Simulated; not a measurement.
The relaxed structure here is a generated cell of MoRu: the first start was made by placing the elements on the sites of a structure type, and the end was not matched to a known phase here, so it may be hypothetical.

One stationary structure of MoRu. Method: PBE (plane waves to 420 eV, PAW, scalar-relativistic).

```xyz
2
Lattice="-1.3843 2.3738 2.4094 1.3843 -2.3738 2.4094 1.3843 2.3738 -2.4094" Properties=species:S:1:pos:R:3 pbc="T T T"
Mo     1.3843     0.0000     0.0000
Ru     0.0000     2.3738     0.0000
```

Determine the symmetry and give the standard cell with its independent sites.

Space group Immm (No. 71); a = 2.7686 Å, b = 4.7477 Å, c = 4.8189 Å, α = β = γ = 90.00°

| atom | site | symmetry | x | y | z |
|---|---|---|---|---|---|
| Mo | 2b | mmm | 0.5000 | 0.0000 | 0.0000 |
| Ru | 2d | mmm | 0.0000 | 0.5000 | 0.0000 |

Give the shortest distances between elements (the closest pairs, up to four, under 3.6 Å).

Mo–Ru 2.41 Å; Mo–Mo 2.77 Å; Ru–Ru 2.77 Å.

| Quantity | Result |
|---|---|
| Volume per atom | 15.84 Å³ |
| Band gap | zero (metallic) |
| Density of states at the Fermi level | about 0.89 states/eV/atom (0.05 eV Fermi–Dirac broadening, 19×19×19 k-mesh) |

No spin polarisation in the result.

The run could not lose the symmetry of its start, so the end can be a saddle point.
